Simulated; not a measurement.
Input file for the program:

Input:
```yaml
crystal:
  lattice:
    - [2.7967581321, 0.0, 0.0]
    - [-1.398379066, 2.4220635906, 0.0]
    - [0.0, 0.0, 4.2144891486]
  atoms:
    - { symbol: Cr, position: [0.6666666667, 0.3333333333, 0.2468271454] }
    - { symbol: Cr, position: [0.3333333333, 0.6666666667, 0.7531728546] }
    - { symbol: C, position: [0.0, 0.0, 0.5] }
kpoints:
  mp_grid: { grid: [17, 17, 10] }
  band_path:
    path:
      - [[0.0, 0.0, 0.0], [0.5, 0.0, 0.0], [0.3333333333, 0.3333333333, 0.0], [0.0, 0.0, 0.0], [0.0, 0.0, 0.5], [0.5, 0.0, 0.5], [0.3333333333, 0.3333333333, 0.5], [0.0, 0.0, 0.5]]  # Γ-M-K-Γ-A-L-H-A
      - [[0.5, 0.0, 0.5], [0.5, 0.0, 0.0]]  # L-M
      - [[0.3333333333, 0.3333333333, 0.5], [0.3333333333, 0.3333333333, 0.0]]  # H-K
    npoints: 12
basis: { xc_grid: 2 }
hamiltonian:
  xc: pbesol
  pseudopotentials: { kind: paw }
scf:
  n_extra_bands: 8
  convergence: { dr2_threshold: 0.0000000001 }
  occupations: { method: gaussian, width: 0.05 }
checkpoint: { write: metal.run }
output:
  forces: true
  stress: true
  eigenvalues: true
  cutoff_correction: 700 eV
  dos:
    e_range: [-15.0, 12.0]
    de: 0.05
    nscf_kmesh: { grid: [25, 25, 15] }
    projected: { site_lists: { cell: [C, Cr] } }
```

Output (shortened):

```
Pseudopotential: Cr, paw, valence charge 14
Pseudopotential: C, paw, valence charge 4
Functional definition: PBEsol
Crystal: 3 atoms, lattice volume = 28.549 Å³
Basis set: ecut = 420 eV, 579 PW (Γ), exchange–correlation on 40×40×60 points (8 copies of the dense FFT grid, shifted against one another)
Bands: 24, of which v1, the nominal top of the filled ones, is band 16 counted from 1 (15 counted from 0)
Symmetry: 12 space group operations
Space group: P-3m1 (ITA 164), of the structure as read, at distance tolerance 3.1e-5 Å
k-points: 294 of 2890
SCF iter   1: F=—  HF=-6945.448449 eV  |F-HF|=—  |Δ(HF+E_count)|=         —  Δρ=1.87e-2  dr2=7.21e-2  ethr=1.77e-3  ⟨swp⟩=4.5  Hψ=25148  notcnv=0  defer=5
preconditioner: auto → none
SCF iter   2: F=—  HF=-6945.432776 eV  |F-HF|=—  |Δ(HF+E_count)|=   1.57e-2  Δρ=7.66e-3  dr2=1.32e-2  ethr=2.25e-4  ⟨swp⟩=2.1  Hψ=11607  notcnv=0  defer=374
SCF iter   3: F=—  HF=-6945.429614 eV  |F-HF|=—  |Δ(HF+E_count)|=   3.16e-3  Δρ=8.66e-4  dr2=2.03e-4  ethr=4.12e-5  ⟨swp⟩=2.4  Hψ=10853  notcnv=0  defer=374
SCF iter   4: F=—  HF=-6945.429580 eV  |F-HF|=—  |Δ(HF+E_count)|=   3.34e-5  Δρ=4.29e-4  dr2=1.16e-4  ethr=6.34e-7  ⟨swp⟩=2.3  Hψ=10126  notcnv=0  defer=374
SCF iter   5: F=—  HF=-6945.429549 eV  |F-HF|=—  |Δ(HF+E_count)|=   3.14e-5  Δρ=7.29e-5  dr2=4.89e-7  ethr=3.62e-7  ⟨swp⟩=2.0  Hψ=8745  notcnv=0  defer=374
SCF iter   6: F=—  HF=-6945.429535 eV  |F-HF|=—  |Δ(HF+E_count)|=   1.36e-5  Δρ=1.09e-5  dr2=5.86e-8  ethr=1.53e-9  ⟨swp⟩=2.0  Hψ=11445  notcnv=0  defer=374
SCF iter   7: F=—  HF=-6945.429535 eV  |F-HF|=—  |Δ(HF+E_count)|=   1.80e-8  Δρ=1.95e-6  dr2=1.31e-9  ethr=1.83e-10  ⟨swp⟩=2.0  Hψ=8454  notcnv=0  defer=374
SCF iter   8: F=-6945.429535 eV  HF=-6945.429535 eV  |F-HF|=7.28e-12  |Δ(HF+E_count)|=  2.66e-10  Δρ=3.67e-7  dr2=1.69e-11  ethr=1.00e-12  ⟨swp⟩=7.8  Hψ=24298  notcnv=0
SCF 1 converged in 8 iterations: F = -6945.429535 eV  dr2 = 1.69e-11
NSCF: frozen V_eff on 111 k-points
NSCF: frozen V_eff on 884 k-points
SCF converged after 8 iterations
Free energy (F): -6945.429535 eV
Harris-Foulkes:  -6945.429535 eV  (|F-HF|=7.28e-12)
Internal energy: -6945.426983 eV  (E = F + TS)
E sigma→0 (E₀):  -6945.428259 eV
Entropy (-TS):   -0.002553 eV (-0.851 meV/atom)
Estimated correction to a cutoff of 700 eV: -0.008827 eV
Fermi energy:    18.400006 eV
--- Per-component energies (eV) ---
  E_band       = -288.157463
  E_kinetic    = 779.496618
  E_local      = -2570.882420  (includes V_loc(G=0)·N_el)
  E_nonlocal   = 186.463296
  E_hartree    = 1108.986069
  E_xc         = -327.958361
  E_vxc        = -418.535920  (∫ρ·V_xc dr)
  E_paw        = -2428.513422  (= ΣΔE_a)
  E_vpaw       = -482.671985  (= ΣTr[D̂ρ^β])
  E_aug_tail   = 0.000658  (compensation charges beyond the density's cutoff)
  E_ewald      = -3693.360521
  E_core_change = 0.341100  (= ΣΔE_core)
  E_smearing   = -0.002553  (= −TS)
  E_closure    = 0.000000  (closes the sum)
  Σ components = -6945.429535   (vs F -6945.429535, Δ=0.00e0)
  [band-id]    e_kinetic+e_local+e_nonlocal+2·e_hartree+e_vxc+e_vpaw+e_augmentation_tail = -288.157615   (vs E_band -288.157463, Δ=-1.52e-4)
--- Forces (eV/Å), atoms counted from 1 ---
  atom   1  Cr     0.00000000     0.00000000    -0.00136336
  atom   2  Cr     0.00000000     0.00000000     0.00136336
  atom   3  C      0.00000000     0.00000000     0.00000000
  max |Σ_I F_I| component: 1.30e-16 eV/Å
--- Stress (GPa, compression-positive) ---
        0.014460       0.000000       0.000000
        0.000000       0.014460       0.000000
        0.000000       0.000000       0.000793
  P = ⅓ Tr σ = 0.0099 GPa (0.099 kbar)
--- Band table (eV; the first three rows and the last of 294) ---
  k-point 0: bands = ["-53.4367", "-53.3143", "-25.1835", "-24.7579", "-24.7579", "-24.6633", "-24.6633", "-24.5595", "4.6092", "11.5732", "14.3628", "14.3628", "15.9333", "17.4892", "17.4892", "17.5313", "17.5976", "17.5976", "18.7898", "18.7898", "20.9283", …
  k-point 1: bands = ["-53.4338", "-53.3173", "-25.1688", "-24.7556", "-24.7556", "-24.6656", "-24.6656", "-24.5752", "4.6486", "11.4840", "14.3326", "14.3326", "15.9445", "17.4326", "17.4326", "17.4740", "17.6572", "17.6572", "18.8741", "18.8741", "21.1199", …
  k-point 2: bands = ["-53.4251", "-53.3261", "-25.1260", "-24.7490", "-24.7490", "-24.6722", "-24.6722", "-24.6208", "4.7556", "11.2478", "14.2589", "14.2589", "15.9956", "17.2481", "17.2481", "17.3269", "17.9005", "17.9005", "19.0428", "19.0428", "21.6055", …
  k-point 293: bands = ["-53.3259", "-53.3259", "-25.0756", "-25.0752", "-24.9478", "-24.9301", "-24.6668", "-24.6666", "7.1256", "12.1108", "12.4604", "13.5216", "16.4301", "16.4671", "16.5821", "18.0433", "18.8030", "18.9764", "20.5101", "20.7187", …
```

Cost: about 50 core-seconds (a rough figure) on shared cores.

The workflow started from a Materials Project entry (that database holds measured and hypothetical structures alike); the Crystallography Open Database copy checked does not list it. Its standing as an ambient phase is unchecked. Symmetry was held in the PBEsol relaxation; of distortions, only those at the zone centre were tested. No spin polarisation was allowed.

Potentials: the later of the program's two PAW sets.

The program is a plane-wave DFT code.
